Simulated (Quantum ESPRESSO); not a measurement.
**NaSbF6 (changed cell): field gradients at the nuclei**

```yaml
crystal:
  lattice:
    - [0.00000, 4.15528, 4.09326]
    - [4.15528, 0.00000, 4.09326]
    - [4.15528, 4.15528, 0.00000]
  atoms:
    - { symbol: Na, position: [0.50000, 0.50000, 0.50000] }
    - { symbol: Sb, position: [0.00000, 0.00000, 0.00000] }
    - { symbol: F, position: [0.76811, 0.76811, 0.23189] }
    - { symbol: F, position: [0.23189, 0.23189, 0.76811] }
    - { symbol: F, position: [0.22897, 0.77103, 0.77103] }
    - { symbol: F, position: [0.77103, 0.22897, 0.22897] }
    - { symbol: F, position: [0.77103, 0.22897, 0.77103] }
    - { symbol: F, position: [0.22897, 0.77103, 0.22897] }
```
The cell was made here from a computed Materials Project entry: strained by -1 % along the cube axis and by +0.5 % across it, atoms relaxed (PBE without dispersion, pw.x of a modified build of Quantum ESPRESSO, symmetry kept). The parent is NaSbF6 in Fm-3m; whether this form has been observed was not checked. Stability against distortions was not tested.

Computed: field gradients by PBE PAW (JTH datasets; density from pw.x of Quantum ESPRESSO, gradients reconstructed from it by a script), 30 Ha, k-mesh 5×5×5 through Γ.

```json
[
 {"site": "Na (atom 1)", "site symmetry": "4/mmm", "Vzz (10²¹ V/m²)": "-0.31", "η_Q": "0.00", "∣C_Q∣ (MHz)": "0.79 (²³Na)"},
 {"site": "Sb (atom 2)", "site symmetry": "4/mmm", "Vzz (10²¹ V/m²)": "-0.21", "η_Q": "0.00", "∣C_Q∣ (MHz)": "2.77 (¹²¹Sb)"},
 {"site": "F1 (atoms 3, 4)", "site symmetry": "4mm", "Vzz (10²¹ V/m²)": "16.44", "η_Q": "0.00", "∣C_Q∣ (MHz)": "–"},
 {"site": "F2 (atoms 5, 6, 7, 8)", "site symmetry": "m2m", "Vzz (10²¹ V/m²)": "16.63", "η_Q": "0.00", "∣C_Q∣ (MHz)": "–"}
]
```

Quadrupole moments taken as inputs (sizes, barn, from the tables of PySCF and pymatgen): ²³Na 0.104, ¹²¹Sb 0.543.

Convention: |Vzz| is the largest principal value, η_Q = (Vxx − Vyy)/Vzz, |C_Q| = |eQVzz/h|. Cores are frozen. Against all-electron runs on small test molecules, this scheme's |Vzz| missed by −6 to +4 % (−29 % in KF) on F. Na, Sb had no test against all-electron runs. Spin–orbit coupling is left out, a limit on Sb. Static lattice: thermal averaging is not included.
